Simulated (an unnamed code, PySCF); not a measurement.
**Question.** A design asks for orbital gap 6.3 to 8.8 eV (PBE0/def2-TZVPD, PySCF); atomisation energy 660 to 980 kcal/mol (CCSD(T)/CBS(cc-pVTZ,cc-pVQZ) + [CCSDT(Q) - CCSD(T)]/cc-pVDZ + core + X2C, the unnamed code); highest occupied level -8.8 to -5.8 eV (PBE0/def2-TZVPD, PySCF). Which of the computed substances qualify?

**Answer.** Several could match; the two computed here: 

```tsv
substance	orbital gap	atomisation energy	highest occupied level	conditions
C2H5NO (SMILES CC(N)=O)	7.43 eV	869.2 kcal/mol	-7.41 eV	gas phase, orbital levels at a PBE-D3(BJ)/def2-SVP geometry that is not a minimum; atomisation energy; electronic, to ground-state atoms. No spin-orbit coupling
H4BFN2 (SMILES NB(N)F)	7.14 eV	765.7 kcal/mol	-7.21 eV	gas phase, orbital levels at the B3LYP-D3(BJ)/def2-SVP geometry; atomisation energy at the B3LYP-D3(BJ)/def2-TZVP geometry; electronic, to ground-state atoms. No spin-orbit coupling
```

Stability and synthesis are not judged here.
